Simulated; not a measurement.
Problem. Each is relaxed and computed with DFT-PBEsol with PAW potentials. Which is the only metal?
A) TiB2, MoSi2 or CaC2 type
B) B4C, R-3m (B on 18h, B on 18h, C on 6c, C on 3b)
C) AlBN2, chalcopyrite
D) CaTiO3, R3c (Ca on 6a, Ti on 6a, O on 18b)

Solution. A, TiB2, MoSi2 or CaC2 type. TiB2: metal; AlBN2: gap 2.69 eV (direct); CaTiO3: gap 2.85 eV (indirect); B4C: gap 1.46 eV (indirect). Constructed cells (a structure type filled with these elements, in neither database checked): TiB2, MoSi2 or CaC2 type. Typed or built starts, not in the databases checked: AlBN2, chalcopyrite; CaTiO3, R3c (Ca on 6a, Ti on 6a, O on 18b). Not the usual ambient phase: TiB2, MoSi2 or CaC2 type. Standing as an ambient phase not checked: B4C, R-3m (B on 18h, B on 18h, C on 6c, C on 3b). Began spin-polarised and lost the moments: CaTiO3, R3c (Ca on 6a, Ti on 6a, O on 18b). All cells were relaxed under the symmetry of their starts (and spin orders); stability against distortions was not tested throughout. Rows with no word on spin ran without spin polarisation.

Potentials: the earlier of the program's two PAW sets. The files were generated under PBE; for other functionals the program regenerates the frozen cores, and for LDA and PBEsol the local potential too.
